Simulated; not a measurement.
**NaScTe2: relaxation**

input.yaml:

```yaml
crystal:
  lattice:
    - [4.19163438, -0.00850306, -0.03217784]
    - [-2.1031811, 3.63868329, -0.02468116]
    - [-2.15552507, 1.13196573, 7.52948882]
  atoms:
    - { symbol: Na, position: [0.981514, 0.950563, 0.044627] }
    - { symbol: Sc, position: [0.558245, 0.526083, 0.484468] }
    - { symbol: Te, position: [0.219059, 0.748636, 0.738504] }
    - { symbol: Te, position: [0.760965, 0.246339, 0.252526] }
kpoints:
  mp_grid: { grid: [5, 5, 3], shift: [0.5, 0.5, 0.0] }
magnetization:
  spin_polarized: false
scf:
  occupations: { method: fermi_dirac, width: 0.0196 }
  lower_state_search: "off"
hamiltonian:
  pseudopotentials: { kind: paw }
  xc: r2scan
basis:
  ecutwfc: 500
  fft_grid_basis: typed
relax:
  max_steps: 80
  cell: { p_target: 0.0 }
output:
  forces: true
  stress: true
  eigenvalues: true
  bader: true
  populations: true
  elf: true
  write_potential: true
  volumetric_format: npy
  dos:
    e_range: [-12, 8]
    de: 0.05
    projected: { site_lists: { Na: [Na], Sc: [Sc], Te: [Te] } }
  write_density: true
checkpoint:
  read: saved_state
```

Launch command:

```bash
dft run input.yaml --threads 2 --pin off --max-ram 3584MiB --backend cpu --events-out ev --progress --plain --runs-dir out
```

Origin of the cell: a known structure type with other elements, at an estimated volume, so it need not be a known compound.

The saved state is a converged single point of the same cell.

Steps («new basis» is an SCF on plane waves selected anew at the same cell):

```
step  ΔF (meV/atom)  max force component (eV/Å)  P (GPa)  volume (Å³)  SCF iterations   step was
   1            0.0                       1.239     0.14       114.65               6   accepted
   2         -114.5                       0.480     1.29       114.25               7   accepted
   3         -130.7                       0.301     0.17       116.21               7   accepted
   4         -136.2                       0.024     0.04       115.67               7   accepted
   5         -136.3                       0.001     0.01       115.80               6   accepted
   6         -136.4                       0.001     0.01       115.80               6  new basis
```

Step 1, with forces in eV/Å:

```xyz
4
Lattice="4.192 -0.009 -0.032 -2.103 3.639 -0.025 -2.156 1.132 7.529" Properties=species:S:1:pos:R:3:forces:R:3 pbc="T T T" step=1
Na    2.019    3.501    0.281    0.152    0.198   -1.057
Sc    0.189    2.458    3.617   -0.580   -0.241    0.741
Te   -2.248    3.558    5.535    0.465    0.203   -0.923
Te    2.127    1.176    1.871   -0.037   -0.160    1.239
```

Step 2, with forces in eV/Å:

```xyz
4
Lattice="4.213 -0.011 -0.007 -2.116 3.666 -0.021 -2.123 1.174 7.404" Properties=species:S:1:pos:R:3:forces:R:3 pbc="T T T" step=2
Na    2.060    3.551    0.156    0.068    0.082   -0.362
Sc    0.101    2.447    3.699   -0.480   -0.209   -0.160
Te   -2.141    3.641    5.283    0.417    0.137    0.470
Te    2.139    1.179    2.046   -0.005   -0.009    0.052
```

Step 3, with forces in eV/Å:

```xyz
4
Lattice="4.229 -0.001 0.007 -2.115 3.675 -0.019 -2.103 1.191 7.471" Properties=species:S:1:pos:R:3:forces:R:3 pbc="T T T" step=3
Na    2.103    3.595    0.098    0.047    0.059   -0.143
Sc    0.056    2.437    3.776   -0.068   -0.023   -0.296
Te   -2.071    3.670    5.356   -0.009   -0.045    0.301
Te    2.143    1.190    2.096    0.031    0.009    0.138
```

Step 4, with forces in eV/Å:

```xyz
4
Lattice="4.228 0.016 -0.004 -2.100 3.658 0.004 -2.118 1.216 7.465" Properties=species:S:1:pos:R:3:forces:R:3 pbc="T T T" step=4
Na    2.151    3.650    0.043    0.002    0.007   -0.019
Sc    0.034    2.427    3.766   -0.017   -0.001    0.023
Te   -2.080    3.642    5.422    0.002   -0.008   -0.002
Te    2.139    1.212    2.114    0.013    0.003   -0.003
```

Step 6, with forces in eV/Å:

```xyz
4
Lattice="4.226 0.009 -0.002 -2.105 3.664 0.002 -2.115 1.220 7.471" Properties=species:S:1:pos:R:3:forces:R:3 pbc="T T T" step=6
Na    2.146    3.652    0.038    0.000    0.000   -0.001
Sc    0.028    2.426    3.773    0.000    0.000    0.000
Te   -2.083    3.645    5.427    0.000   -0.001    0.000
Te    2.139    1.208    2.120   -0.001    0.000    0.000
```

```
Free energy lowered by  : 136.4 meV/atom
Volume change           : 1.01 %
Final pressure          : 0.01 GPa
Relaxation steps listed : 6
Gap on the mesh         : 1.25 eV
```

Caveats: no spin-orbit coupling, though heavy elements are present.

The run took 2.4 min on 2 threads of Arm Neoverse V2, with other jobs on the host, peak memory 0.7 GiB, from a saved density.
